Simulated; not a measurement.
Bi₂Se₃ (Bi2Te3 type, space group R-3m)

```yaml
crystal:
  lattice:
    - [2.07216, 1.19636, 9.48267]
    - [-2.07216, 1.19636, 9.48267]
    - [0.00000, -2.39272, 9.48267]
  atoms:
    - { symbol: Bi, position: [0.40087, 0.40087, 0.40087] }
    - { symbol: Bi, position: [0.59913, 0.59913, 0.59913] }
    - { symbol: Se, position: [0.00000, 0.00000, 0.00000] }
    - { symbol: Se, position: [0.21052, 0.21052, 0.21052] }
    - { symbol: Se, position: [0.78948, 0.78948, 0.78948] }
```

In each cell atom 4 (Se, nearest neighbour Bi at 2.863 Å; its periodic images, 4.1 Å or more away, move with it) moves by s·(0.000, 0.000, 1.000) (along Cartesian z), the rest being held.

Calculation: PBE-D3(BJ) (plane waves to 420 eV, PAW, scalar-relativistic). k mesh 8×8×8 (Γ-centred), Fermi-Dirac smearing 0.05 eV. Energies are smeared free energies. Bi2Se3 was relaxed with its symmetry unable to fall. Spin-orbit coupling is left out, though Bi is heavy. The zero of ΔE is the undisplaced structure.

```json
[
 {"s (Å)": "-0.290", "ΔE (meV/cell)": "247.6"},
 {"s (Å)": "-0.232", "ΔE (meV/cell)": "161.9"},
 {"s (Å)": "-0.174", "ΔE (meV/cell)": "withheld"},
 {"s (Å)": "-0.116", "ΔE (meV/cell)": "41.8"},
 {"s (Å)": "-0.058", "ΔE (meV/cell)": "10.5"},
 {"s (Å)": "0.000", "ΔE (meV/cell)": "0.0"},
 {"s (Å)": "0.058", "ΔE (meV/cell)": "11.0"},
 {"s (Å)": "0.116", "ΔE (meV/cell)": "43.9"},
 {"s (Å)": "0.174", "ΔE (meV/cell)": "98.9"},
 {"s (Å)": "0.232", "ΔE (meV/cell)": "175.6"},
 {"s (Å)": "0.290", "ΔE (meV/cell)": "273.7"}
]
```

Task: Fit a polynomial form (powers 2, 3, 4) to the given rows and predict ΔE at s = -0.174.

Result: Least squares on the 10 given rows: ΔE = (3204)·s² + (539.1)·s³ + (-1245)·s⁴, in meV/cell with s in Å; root-mean-square residual 0.15 meV/cell. At -0.174 the fit gives 93.0 meV/cell; the calculation gives 92.7 meV/cell, so the interpolation is off by 0.3 (+0.3 %). The quadratic term alone would give 97.0 meV/cell.

(For displaced atoms, the force is minus the slope of the energy, and its curvature is a force constant, which sets phonon frequencies.)
